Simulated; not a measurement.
A starting guess for Cl:

```xyz
4
Lattice="3.1200 -2.2400 0.0000 3.1200 2.2400 0.0000 0.0000 0.0000 8.2600" Properties=species:S:1:pos:R:3 pbc="T T T"
Cl     3.1200    -0.5824     3.3040
Cl     3.1200    -1.6576     7.4340
Cl     3.1200     1.6576     0.8260
Cl     3.1200     0.5824     4.9560
```

Task: What pressure and largest force component does DFT-r²SCAN+D4 with PAW potentials find here?

Result: -1.2 GPa and 0.22 eV/Å.

Task: Cell and atoms are relaxed under the start's symmetry. What changes?

Result: The volume shrinks by 7.9 % and the energy changes by -12 meV/atom; space group Cmce. Structure at the end of this first relaxation, on a coarse k-mesh:
```xyz
4
Lattice="3.1847 -2.0377 0.0000 3.1847 2.0377 0.0000 0.0000 0.0000 8.1932" Properties=species:S:1:pos:R:3 pbc="T T T"
Cl     3.1847    -0.4970     3.2217
Cl     3.1847    -1.5407     7.3183
Cl     3.1847     1.5407     0.8749
Cl     3.1847     0.4970     4.9715
```

The r²SCAN+D4 relaxation kept the symmetry of its start. The substance is a gas or liquid at ambient conditions; this is its low-temperature solid.

Potentials: the earlier of the program's two PAW sets. The files were generated under PBE; for other functionals the program regenerates the frozen cores, and for LDA and PBEsol the local potential too.
